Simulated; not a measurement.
How far is this Ru₂Rh from the hull?

Method: DFT PBE, scalar-relativistic, plane waves, PAW. Settings: cutoff 420 eV, Γ-centred meshes spaced at most about 0.3 Å⁻¹, and about 0.25 Å⁻¹ or finer for metals (2π included), Gaussian smearing. No spin polarisation.

Formation energies are uncorrected and refer to the elements' standard structures at the same level.

Temperature and zero-point effects are left out.

The competitors are the elements and 4 reference phases of this chemical system (from databases or known types: Ru3Rh, RuRh, RuRh3, RuRh4), relaxed at the same level; other known phases may be missing.

The candidate was reached from: Li2Pt type (P6/mmm).

```cif
data_structure
_symmetry_space_group_name_H-M 'P6/mmm'
_symmetry_Int_Tables_number 191
_cell_length_a 4.2917
_cell_length_b 4.2917
_cell_length_c 2.6776
_cell_angle_alpha 90.000
_cell_angle_beta 90.000
_cell_angle_gamma 120.000
_cell_volume 42.71
loop_
_atom_site_label
_atom_site_type_symbol
_atom_site_symmetry_multiplicity
_atom_site_Wyckoff_symbol
_atom_site_fract_x
_atom_site_fract_y
_atom_site_fract_z
_atom_site_occupancy
Ru1 Ru 2 d 0.33333 0.66667 0.50000 1
Rh1 Rh 1 a 0.00000 0.00000 0.00000 1
```

**Question.** Where does it stand against these competitors?

**Answer.** Not stable. Its formation energy is 0.265 eV/atom. The lowest competing mixture at this composition is this:

| phase | space group | source | share of atoms | ΔE_f (eV/atom) |
| --- | --- | --- | --- | --- |
| Ru | - | element | 0.6667 | 0.000 |
| Rh | - | element | 0.3333 | -0.0007 |

The lowest database cell of Rh (-0.0007) lies slightly below the reference, hence the non-zero entry.

The mixture lies at 0.000 eV/atom, and the candidate lies 0.27 eV/atom above it. The candidate matches no cell in the subsets of the Crystallography Open Database and the Materials Project at hand. A phase this far over the hull is unlikely to be made.
